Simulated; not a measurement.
**Structure search for CaH**

These are results of DFT PBE, scalar-relativistic, plane waves, PAW, not measurements. All cells share a 420 eV cutoff and Γ-centred k meshes spaced at most about 0.3 Å⁻¹ (about 0.25 or finer for metals, 2π included). No spin polarisation.

Formation energies are uncorrected and refer to the elements' standard structures at the same level (H₂ as a molecule).

Temperature and zero-point effects are left out. Only the structures computed here compete, so a lower one can exist. With hydrogen, zero-point motion can shift formation energies by some tens of meV/atom.

Invented guesses were relaxed alike, and ends that match in structure were merged. ΔE counts from the first row. Coordination counts H atoms around Ca (those within 1.25 times the shortest such distance or 1.15 times the sum of covalent radii, 1.27 where that leaves under three; the shortest distance is added where it exceeds 1.18 times the sum of covalent radii; a slash parts the counts of unlike sites). The ends were matched against large subsets of the Crystallography Open Database and the Materials Project, so a missing match doesn't prove that a structure is unreported.

```csv
#,reached from,type and space group,atoms,Å³/atom,coordination,ΔE (meV/atom),gap on mesh (eV),in databases
1,random cell with space group Cmc2_1,P6_3/mmc (No. 194),4,18.1,Ca 5,0,0.00,no match
2,FeSb type (P6_3/mmc),"anti-nickel arsenide, P6_3/mmc (No. 194)",4,17.3,Ca 6,63,0.00,no match
3,rock salt type (Fm-3m),"rock salt, Fm-3m (No. 225)",2,17.0,Ca 6,117,0.00,no match
4,random cell,Fmmm (No. 69),4,21.9,Ca 2,219,0.00,no match
5,random cell,P4/mmm (No. 123),2,21.9,Ca 4,260,0.00,no match
6,"VRh type (P4/mmm) distorted into a subgroup, changed on relaxing",P4/mmm (No. 123),4,19.9,Ca 8/8 from 3.5 Å,419,0.00,no match
7,CoSn type (P6/mmm),P6/mmm (No. 191),6,21.0,Ca 4,571,0.00,no match
```

The lowest: Space group P6_3/mmc (No. 194), hexagonal, a = 4.110 Å, c = 4.941 Å. Ca has 5 H at 2.37–2.47 Å; H has 5 Ca at 2.37–2.47 Å. Its energy over the elements is −0.30 eV/atom. It lies below the elements, which doesn't yet make it stable against other compounds or structures. An observed structure of this formula, if there is one, may be missing.

```cif
data_structure
_symmetry_space_group_name_H-M 'P 1'
_symmetry_Int_Tables_number 1
_cell_length_a 4.1100
_cell_length_b 4.1100
_cell_length_c 4.9407
_cell_angle_alpha 90.000
_cell_angle_beta 90.000
_cell_angle_gamma 120.000
_cell_volume 72.28
loop_
_atom_site_label
_atom_site_type_symbol
_atom_site_fract_x
_atom_site_fract_y
_atom_site_fract_z
_atom_site_occupancy
Ca1 Ca 0.66667 0.33333 0.75000 1
Ca2 Ca 0.33333 0.66667 0.25000 1
H1 H 0.33333 0.66667 0.75000 1
H2 H 0.66667 0.33333 0.25000 1
```

The second: Space group P6_3/mmc (No. 194), hexagonal, a = 3.715 Å, c = 5.798 Å. Ca is surrounded by 6 H at 2.59 Å; around H lie 6 Ca at 2.59 Å and 2 H at 2.90 Å. Counting H atoms around Ca, the first has Ca 5 and the second has Ca 6. Cells relaxed within their symmetry can be saddle points.

```cif
data_structure
_symmetry_space_group_name_H-M 'P6_3/mmc'
_symmetry_Int_Tables_number 194
_cell_length_a 3.7152
_cell_length_b 3.7152
_cell_length_c 5.7978
_cell_angle_alpha 90.000
_cell_angle_beta 90.000
_cell_angle_gamma 120.000
_cell_volume 69.30
loop_
_atom_site_label
_atom_site_type_symbol
_atom_site_symmetry_multiplicity
_atom_site_Wyckoff_symbol
_atom_site_fract_x
_atom_site_fract_y
_atom_site_fract_z
_atom_site_occupancy
Ca1 Ca 2 d 0.33333 0.66667 0.75000 1
H1 H 2 a 0.00000 0.00000 0.50000 1
```

Some candidate types were left out of the draw beforehand, so a known form may be missing.
